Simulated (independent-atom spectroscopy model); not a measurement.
**La₂YC₆: photoelectron survey**

Material: La₂YC₆, density 5.049 g/cm³ (from a DFT-relaxed cell). Peak areas are calculated for a homogeneous solid (computed cross sections, dipole angular factors, TPP-2M paths, tabulated binding energies of the elements, no chemical shifts). The TPP-2M gap parameter is set to 0, which shortens the paths if the solid is an insulator. Listed are full shells bound by more than 14 eV, with kinetic energy above 150 eV and area above 1 % of the strongest (a doublet is listed only if both partners pass the cuts on binding and kinetic energy, and then whole if its stronger partner passes 1 %); Auger lines and the 2s levels of N, O and F are left out, and shallow levels are bands in real solids.

Input settings:

```yaml
task: "xps"
elements: ["La", "Y", "C"]
counts: [2, 1, 6]
density: 5.049   # g/cm^3
photon_energy: 1253.6   # eV
source_analyser_angle: 60   # deg
valence_electrons: 45
tpp_gap_parameter: 0.0   # eV
```

Conditions: photon energy 1253.6 eV, 60° between source and analyser.

Peaks as binding energy (eV) (assignment, relative intensity): 16.8 (La 5p3/2, 3.4), 18.0 (C 2s, 1.2), 19.3 (La 5p1/2, 1.7), 23.1 (Y 4p3/2, 2.3), 24.4 (Y 4p1/2, 1.2), 34.3 (La 5s, 1.7), 43.8 (Y 4s, 1.2), 102.5 (La 4d5/2, 28.8), 105.3 (La 4d3/2, 19.8), 155.8 (Y 3d5/2, 14.3), 157.7 (Y 3d3/2, 9.8), 196.0 (La 4p3/2, 18.6), 205.8 (La 4p1/2, 8.7), 274.7 (La 4s, 7.2), 284.2 (C 1s, 22.2), 298.8 (Y 3p3/2, 14.8), 310.6 (Y 3p1/2, 7.5), 392.0 (Y 3s, 5.6), 836.0 (La 3d5/2, 100.0), 853.0 (La 3d3/2, 66.6).
